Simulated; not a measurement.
P (black phosphorus), relaxed and computed with several functionals (plane waves, PAW).

```csv
functional,a (Å),c (Å),V (Å³/atom),gap (eV)
PBEsol,3.318,4.193,17.92,none
r²SCAN,3.300,4.557,20.71,0.25
PBE,3.311,4.566,21.34,0.14
PBE+D3(BJ),3.323,4.160,17.62,none
LDA,[?],[?],[?],[?]
```

### Question
Some entries are withheld; supply them.

### Answer

- LDA, a (Å): 3.312
- LDA, c (Å): 4.119
- LDA, V (Å³/atom): 17.35
- LDA, gap (eV): none

Weakly bound layers, chains or molecules computed without a dispersion correction, so cells and soft constants are ill determined: P, black phosphorus with PBEsol; P, black phosphorus with r²SCAN; P, black phosphorus with PBE; P, black phosphorus with LDA. All cells were relaxed under the symmetry of their starts (and spin orders); stability against distortions was not tested throughout.

Potentials: the earlier of the program's two PAW sets. The files were generated under PBE; for other functionals the program regenerates the frozen cores, and for LDA and PBEsol the local potential too.

The program is a plane-wave DFT code.
